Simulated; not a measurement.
AcSe in the antiNiAs structure

The computed numbers are results of PBE, scalar-relativistic (no spin polarisation) in a plane-wave PAW code at 600 eV, Γ-centred 10×10×6 mesh, 0.05 eV Gaussian smearing; PAW files: the program's generated set soft_2.

Space group P6_3/mmc (No. 194). a = 4.406 Å, b = 4.406 Å, c = 7.599 Å, α = 90.00°, β = 90.00°, γ = 120.00°
```json
{"atom": "Ac", "site": "2c", "symmetry": "-6m2", "x": "0.3333", "y": "0.6667", "z": "0.2500"}
{"atom": "Se", "site": "2a", "symmetry": "-3m.", "x": "0.0000", "y": "0.0000", "z": "0.0000"}
```

The start was a prototype's sites filled with these elements, not a measured cell.

Question: Which orbitals carry the states at the Fermi level, and how many states are there?

Answer: Within 0.1 eV of it: Ac 6d 70 %, Ac 5f 13 %, Ac 7s 8 % (shares among the projected shells). The density of states at the Fermi level is about 1.8 states/eV per cell, averaged over 0.3 eV.

Density of states (tetrahedra, averaged over 0.4 eV; states/eV per cell of 4 atoms; energy in eV from the Fermi level; projections on Löwdin-orthogonalised atomic orbitals, summed over sites):

```
    E  total  Ac 5f  Ac 6d  Se 4p  Ac 7s  Se 4s
-5.65    0.5    0.0    0.1    0.3    0.1    0.0
-5.25    2.5    0.1    0.5    1.5    0.3    0.0
-4.85    3.5    0.1    0.7    2.2    0.4    0.0
-4.45    4.3    0.1    0.8    2.8    0.3    0.0
-4.05    7.8    0.2    1.8    5.4    0.1    0.0
-3.65    7.3    0.4    1.2    5.5    0.0    0.0
-3.25    2.9    0.2    0.3    2.3    0.0    0.0
-2.85    1.2    0.1    0.1    1.0    0.0    0.0
-2.45    0.0    0.0    0.0    0.0    0.0    0.0
-2.05    0.0    0.0    0.0    0.0    0.0    0.0
-1.65    0.0    0.0    0.0    0.0    0.0    0.0
-1.25    0.1    0.0    0.1    0.0    0.0    0.0
-0.85    1.5    0.1    1.3    0.0    0.0    0.0
-0.45    2.2    0.2    1.7    0.1    0.1    0.0
-0.05    1.8    0.2    1.2    0.1    0.1    0.0
 0.35    2.4    0.4    1.5    0.2    0.3    0.1
 0.75    2.7    0.4    1.7    0.2    0.2    0.1
 1.15    2.6    0.4    1.6    0.2    0.3    0.1
 1.55    4.6    1.0    2.8    0.3    0.3    0.1
 1.95    4.9    1.2    2.9    0.3    0.2    0.1
 2.35    4.6    1.2    2.5    0.2    0.2    0.1
 2.75    7.4    2.0    3.9    0.3    0.6    0.2
 3.15    6.4    2.4    2.8    0.3    0.3    0.1
 3.55    7.0    3.1    2.8    0.3    0.3    0.1
 3.95   10.4    6.5    2.6    0.4    0.4    0.1
 4.35   12.1    8.8    2.1    0.3    0.3    0.1
 4.75   21.4   16.9    3.1    0.3    0.5    0.3
 5.15   17.6   13.5    2.0    0.7    0.6    0.2
```

A formal count (Ac³⁺, Se²⁻) leaves 1 electron a formula unit beyond the anions' closed shells. It goes into the bands above the anion p states, which fits the metal found.

These numbers lack spin–orbit coupling.

Run time: the PBE single point behind this (4 atoms in its input) took 2.9 min (wall time) on 2 threads (processor not recorded). The program was a development build.
